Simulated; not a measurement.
**How far is this CaSi₂S₄ from the hull?**

Computed with DFT PBE, scalar-relativistic, plane waves, PAW. Settings: cutoff 420 eV, Γ-centred meshes spaced at most about 0.3 Å⁻¹, and about 0.25 Å⁻¹ or finer for metals (2π included), Gaussian smearing. No spin polarisation.

Formation energies are uncorrected and refer to the elements' standard structures at the same level.

Temperature and zero-point effects are left out. No dispersion correction is applied, so the spacing and binding between layers, chains or molecules are poorly described (SiS2 Ibam). A magnetic state wasn't ruled out in cells without spin, among them CaSi2S4 I4/mmm. The reference form of S is held partly by dispersion forces, which this level lacks.

The competitors are the elements and 9 reference phases of this chemical system (from databases or known types, among them Ca2Si, Ca2SiS4, Ca3Si4, Ca5Si3, CaS, CaSi, CaSi2, SiS2), relaxed at the same level; other known phases may be missing.

The candidate was reached from: 4-connected net, bridging atoms on its edges, guests in its cages.

```cif
data_structure
_symmetry_space_group_name_H-M 'I4/mmm'
_symmetry_Int_Tables_number 139
_cell_length_a 9.2449
_cell_length_b 9.2449
_cell_length_c 9.1666
_cell_angle_alpha 90.000
_cell_angle_beta 90.000
_cell_angle_gamma 90.000
_cell_volume 783.46
loop_
_atom_site_label
_atom_site_type_symbol
_atom_site_symmetry_multiplicity
_atom_site_Wyckoff_symbol
_atom_site_fract_x
_atom_site_fract_y
_atom_site_fract_z
_atom_site_occupancy
Ca1 Ca 4 d 0.00000 0.50000 0.25000 1
Si1 Si 8 h 0.22548 0.22548 0.50000 1
S1 S 8 f 0.25000 0.25000 0.25000 1
S2 S 8 j 0.30881 0.00000 0.50000 1
```

The lowest competing mixture at this composition:

```tsv
phase	space group	source	share of atoms	ΔE_f (eV/atom)
Si	-	element	0.0714	-0.0007
SiS2	Ibam (No. 72)	Materials Project	0.4286	-0.683
Ca2SiS4	Pnma (No. 62)	Materials Project	0.5000	-1.563
```

The lowest database cell of Si (-0.0007) lies slightly below the reference, hence the non-zero entry.

Question: What are the hull's energy here, the candidate's formation energy and its margin?

Answer: The hull lies at -1.074 eV/atom, the weighted sum of the last column. The candidate has -0.568 eV/atom, which is 0.51 eV/atom above it. The candidate matches no cell in the subsets of the Crystallography Open Database and the Materials Project at hand. A phase this far over the hull is unlikely to be made.
